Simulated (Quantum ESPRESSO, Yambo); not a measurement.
G0W0 results for Rb2O

```cif
data_ORb2
_chemical_formula_sum 'O1 Rb2'
_space_group_name_H-M_alt 'P 1'
_space_group_IT_number 1
_cell_length_a 4.74716
_cell_length_b 4.74716
_cell_length_c 4.74716
_cell_angle_alpha 59.412
_cell_angle_beta 59.412
_cell_angle_gamma 59.412
loop_
_space_group_symop_operation_xyz
  'x, y, z'
loop_
_atom_site_label
_atom_site_type_symbol
_atom_site_fract_x
_atom_site_fract_y
_atom_site_fract_z
_atom_site_occupancy
O1 O 0.00000 0.00000 0.00000 1
Rb1 Rb 0.24989 0.24989 0.24989 1
Rb2 Rb 0.75011 0.75011 0.75011 1
```

Cell and atoms were relaxed with PBEsol from Materials Project entry mp-753746, within its symmetry.

Starting point: PBEsol (Quantum ESPRESSO, PseudoDojo norm-conserving, 84 Ry, without SOC). G0W0 in Yambo: 4×4×4 Γ-centred k mesh, 133 bands and a 7 Ry block in the screening, 133 bands in G with the Bruneval-Gonze terminator, plasmon pole fitted at 27.2 eV.

```json
{
  "PBEsol gap along the band path": "1.49 eV",
  "PBEsol gap between the mesh's edge points (F → Γ)": "1.49 eV",
  "G0W0 gap between the same points": "2.65 eV",
  "PBEsol smallest direct gap on the mesh (at Γ)": "2.21 eV",
  "G0W0 direct gap at that point": "3.47 eV"
}
```

| k point | band | E PBEsol (eV) | E QP (eV) | shift (eV) | Z |
|---|---|---|---|---|---|
| Γ | VB | -0.72 | -1.65 | -0.93 | 0.77 |
| Γ | CB | 1.49 | 1.82 | 0.32 | 0.86 |
| L | VB | -0.28 | -1.16 | -0.87 | 0.76 |
| L | CB | 3.49 | 3.96 | 0.48 | 0.84 |
| F | VB | 0.00 | -0.83 | -0.83 | 0.76 |
| F | CB | 2.67 | 3.13 | 0.45 | 0.86 |
| Z | VB | -0.30 | -1.18 | -0.88 | 0.76 |
| Z | CB | 3.51 | 3.99 | 0.48 | 0.84 |

Energies count from the PBEsol valence-band maximum.

Nearest settings tried, and what they do to the gap: 84 bands in G: -3 meV; 59 bands in W: -20 meV; 2×2×2 mesh: -40 meV. Not varied: block. So the settings aren't converged at that level.

The structure is a Materials Project entry; no match was found in the copy of COD used, and its stability was not checked.
